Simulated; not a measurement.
How much do the gradients of MgNb₄VO₁₂ depend on the method?

Cell: a computed structure from the Materials Project (it need not be an observed phase).

```
CELL_PARAMETERS angstrom
5.31558 0.00000 0.00000
0.01833 5.66221 0.00000
0.00699 0.66312 7.74255
ATOMIC_POSITIONS crystal
Mg 0.49929 0.92517 0.21149
Nb 0.99827 0.00553 0.00107
Nb 0.49885 0.50722 0.50358
Nb 0.00012 0.99697 0.49529
Nb 0.49596 0.49725 0.00158
V 0.99964 0.41391 0.70799
O 0.71494 0.24643 0.56858
O 0.85907 0.03222 0.26876
O 0.69857 0.83323 0.98539
O 0.82136 0.71873 0.58157
O 0.22071 0.75272 0.06895
O 0.58286 0.55358 0.26714
O 0.36611 0.53505 0.77036
O 0.81226 0.35242 0.95124
O 0.19593 0.33434 0.48024
O 0.31966 0.21768 0.08766
O 0.08796 0.04825 0.76376
O 0.31653 0.85623 0.44539
```

Atoms are numbered from 1 in the order listed; like atoms form one site, named after its first atom.

First run. The numbers come from a DFT calculation (PBE, plane waves and PAW, scalar-relativistic, collinear spin, 420 eV cutoff, Γ-centred 5×4×3 k-points, Fermi–Dirac smearing 0.02 eV). Start moments as typed (μB): 3 on each V, none on the rest.

| site | atom | V_zz (10²¹ V/m²) | η | m (μB) |
| --- | --- | --- | --- | --- |
| Mg | 1 | 0.56 | 0.23 | 0.00 |
| Nb2 | 2 | 4.38 | 0.25 | 0.03 |
| Nb4 | 4 | 0.41 | 0.98 | 0.06 |
| Nb5 | 5 | 1.06 | 0.96 | 0.07 |
| V | 6 | 0.79 | 0.42 | 1.92 |
| O7 | 7 | -3.03 | 0.14 | 0.00 |
| O9 | 9 | 2.52 | 0.50 | 0.00 |
| O10 | 10 | -2.95 | 0.16 | 0.00 |
| O11 | 11 | 2.88 | 0.46 | 0.00 |
| O12 | 12 | 2.64 | 0.49 | 0.00 |
| O13 | 13 | -3.00 | 0.19 | 0.00 |
| O14 | 14 | -3.03 | 0.26 | -0.01 |
| O15 | 15 | -3.18 | 0.15 | 0.00 |
| O17 | 17 | -3.15 | 0.18 | 0.00 |

Second run. The same atoms and settings, except that the functional is r2SCAN and the cutoff is 500 eV.

(1) Given the first result, estimate the second.

## Answers

(1) 

```json
{"site": "Mg", "atom": "1", "V_zz": "0.56", "η": "0.23", "change of V_zz": "0.00", "m (μB)": "0.00"}
{"site": "Nb2", "atom": "2", "V_zz": "4.31", "η": "0.26", "change of V_zz": "-0.07", "m (μB)": "0.03"}
{"site": "Nb4", "atom": "4", "V_zz": "-0.57", "η": "0.41", "change of V_zz": "–", "m (μB)": "0.04"}
{"site": "Nb5", "atom": "5", "V_zz": "1.09", "η": "0.78", "change of V_zz": "+0.03", "m (μB)": "0.05"}
{"site": "V", "atom": "6", "V_zz": "1.04", "η": "0.27", "change of V_zz": "+0.25", "m (μB)": "2.04"}
{"site": "O7", "atom": "7", "V_zz": "-2.84", "η": "0.27", "change of V_zz": "+0.19", "m (μB)": "0.00"}
{"site": "O9", "atom": "9", "V_zz": "2.71", "η": "0.42", "change of V_zz": "+0.19", "m (μB)": "0.00"}
{"site": "O10", "atom": "10", "V_zz": "-2.86", "η": "0.31", "change of V_zz": "+0.09", "m (μB)": "0.00"}
{"site": "O11", "atom": "11", "V_zz": "3.06", "η": "0.41", "change of V_zz": "+0.18", "m (μB)": "0.00"}
{"site": "O12", "atom": "12", "V_zz": "2.81", "η": "0.42", "change of V_zz": "+0.17", "m (μB)": "0.00"}
{"site": "O13", "atom": "13", "V_zz": "-2.93", "η": "0.32", "change of V_zz": "+0.07", "m (μB)": "0.00"}
{"site": "O14", "atom": "14", "V_zz": "-2.93", "η": "0.42", "change of V_zz": "+0.10", "m (μB)": "0.00"}
{"site": "O15", "atom": "15", "V_zz": "-3.00", "η": "0.28", "change of V_zz": "+0.18", "m (μB)": "0.00"}
{"site": "O17", "atom": "17", "V_zz": "-2.96", "η": "0.24", "change of V_zz": "+0.19", "m (μB)": "0.00"}
```

The largest change of V_zz along a kept axis is on V, from 0.79 to 1.04. The whole tensor moves most on O7, by 0.63 along its most changed direction. In per cent, |V_zz| changes by +1 on Mg, -2 to +3 on Nb, +32 on V, -6 to +7 on O (all sites that start above 0.5). Where |V_zz| stays above 0.1 and the axes keep their order, η moves most on Nb5, from 0.96 to 0.78. On O17, O7 V_xx and V_yy change places (or their axes turn by over 50°), so the two values of η hide a larger change. On Nb4 the largest principal value lies along another axis in the second run, so the two V_zz can't be compared directly. The table leaves out 4 of the 18 sites, with |V_zz| up to 3.52; their tensors move by 0.18 at most along any direction. The statements above cover all sites.

The largest force is 0.6 eV/Å, so the atoms aren't at the calculated equilibrium and relaxing them would move these values. Without spin–orbit coupling (the program notes it for Nb) the gradients can shift by some per cent, and by up to a factor of two, as the program warns. All moments are parallel here, as the start or the cell imposes; many such compounds order antiparallel, where fields and spin densities carried over to other atoms largely cancel. The magnetic order is the one that the run reached from its start moments, not necessarily the measured one.
For the first run: At this cell the PBE pressure is -5 GPa, so with PBE the cell would shrink if it were relaxed. The entry's cell may itself be off. With a gap of 0.5 eV on this mesh, small gradients can still move by 0.1 × 10²¹ V/m² or more as the k-mesh gets denser.
For the second run: At this cell the r2SCAN pressure is -9 GPa, so with r2SCAN the cell would shrink if it were relaxed. The entry's cell may itself be off. The program didn't check the stability of this electronic state in full, so a lower one may lie near. With a gap of 0.7 eV on this mesh, small gradients can still move by 0.1 × 10²¹ V/m² or more as the k-mesh gets denser.

Timing: of two timed runs behind this (inputs of 18 atoms), the shorter needed 3.2 min of wall time and the longer 6.3 min, on 2 threads of Arm Neoverse V2. Launch command: `dft run input.yaml --threads 2 --pin off --max-ram 5120MiB --backend cpu --events-out ev --progress --plain --runs-dir out`. The hosts were shared, and the program was a development build.
